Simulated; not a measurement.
Problem. ZnAu (CsCl type, Pm-3m) is relaxed with the unnamed program at the r²SCAN level (PAW). What lattice parameters of the conventional cell result?

Solution. a = 3.149 Å.

Symmetry was held in the r²SCAN relaxation; of distortions, only those at the zone centre were tested. Scalar-relativistic: spin–orbit coupling is off unless named, which matters more the heavier the elements.

Potentials: the later of the program's two PAW sets.
